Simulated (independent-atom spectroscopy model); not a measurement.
X-ray reflectivity of MoSe₂ / SrTiO₃ / Si

Simulated: specular X-ray reflectivity by Parratt recursion with Névot-Croce roughness and Henke factors; no beam divergence or background; θ is the grazing angle of incidence, not 2θ. Photon energy 10000 eV; layers from the top.

| layer | density (g/cm³) | thickness (nm) | roughness of its top (nm) |
| --- | --- | --- | --- |
| MoSe₂ | 6.86 | 15.7 | 0.25 |
| SrTiO₃ | 4.8 | 49.9 | 0.63 |
| Si | 2.33 | substrate | 0.26 |

```tsv
θ (°)	log₁₀ R
0.06	-0.01
0.07	-0.01
0.08	-0.01
0.09	-0.01
0.1	-0.01
0.11	-0.01
0.12	-0.01
0.13	-0.01
0.14	-0.02
0.15	-0.02
0.16	-0.02
0.17	-0.02
0.18	-0.02
0.19	-0.03
0.2	-0.03
0.21	-0.03
0.22	-0.04
0.23	-0.04
0.24	-0.05
0.25	-0.09
0.26	-0.11
0.27	-0.19
0.28	-0.22
0.29	-0.29
0.3	-0.51
0.31	-0.59
0.32	-0.68
0.33	-1.06
0.34	-1.37
0.35	-1.25
0.36	-1.46
0.37	-1.91
0.38	-1.53
0.39	-1.35
0.4	-1.49
0.41	-1.72
0.42	-1.56
0.43	-1.41
0.44	-1.48
0.45	-1.75
0.46	-1.92
0.47	-1.77
0.48	-1.73
0.49	-1.94
0.5	-2.39
0.51	-2.42
0.52	-2.15
0.53	-2.17
0.54	-2.51
0.55	-2.79
```

The reflectivity stays below one half from 0.3° on. Away from its ends the grid shows 5 minima deeper than 0.02 in log₁₀ R, and log₁₀ R is -2.8 at 0.55°.
